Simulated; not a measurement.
Clean, relaxed (110) surface of Sn, space group I4/mmm (No. 139) (top face towards +c; atoms held fixed, by place in the list: 1, 2):

```xyz
4
Lattice="3.4135 0.0000 0.0000 0.3483 3.3957 0.0000 0.0000 0.0000 23.8617" Properties=species:S:1:pos:R:3 pbc="T T T"
Sn    1.8809    1.6978    8.5000
Sn    0.0000    0.0000   10.7872
Sn    1.8809    1.6978   13.2194
Sn    0.0000    0.0000   15.3723
```

Level of theory: DFT PBEsol, scalar-relativistic, plane waves, PAW. Cutoff 420 eV; k points 9×9×1 on the computed 4-atom cell (Γ-centred); Gaussian smearing, width 0.10 eV; no spin polarisation. A dipole correction removes the field between periodic images along c.

C (atom) is put at the hollow (Sn-Sn-Sn) at (0.33, 0.33) site, one adsorbate per 11.6 Å², and relaxed. E_ads counts from the clean slab and the free adsorbate (spin-polarised where it has unpaired electrons); negative means bound. Heights count from the highest slab atom after relaxation. Bonded neighbours lie within 1.25 times the sum of covalent radii (1.35 for H) and, on that scale, within 12 % of the closest. With the adsorbate the cell is lengthened along c to keep the vacuum.

(1) How strongly does it bind, and where does its anchoring atom end?

(2) How high does its anchoring atom sit over the highest slab atom, and what is the shortest contact with the surface?

(3) The clean face has a work function of 4.20 eV. How does the adsorbate change it?

Each end is the local minimum or symmetric point that its start leads to. The slab is only 6.9 Å thick, so the energies aren't converged with thickness.


The adsorbed runs have no spin polarisation, so weakly bound open-shell ends lie too high.

Results:

(1) -5.39 eV; at (0.40, 0.40), 4 bonded neighbours (Sn), largest slab move 0.5 Å.

(2) -0.27 Å; C–Sn 2.24 Å.

(3) By -0.31 eV.

The reference crystal is a form of Sn, which isn't its usual structure.

Wall times, where recorded: PBEsol cell relaxation, 20 s on one thread; PBEsol relaxation (4 runs, 4 to 5 atoms), 30 s to 2 min each on 2 threads; PBEsol single point, 86 s on 4 threads. They ran on various Arm Neoverse and Intel Xeon processors (where recorded). Launch command of the longest: `dft run input.yaml --threads 2 --pin off --max-ram 5120MiB --backend cpu --events-out ev --progress --plain --runs-dir out`. This isn't a like-for-like benchmark. Some hosts were shared, and the program was a development build.
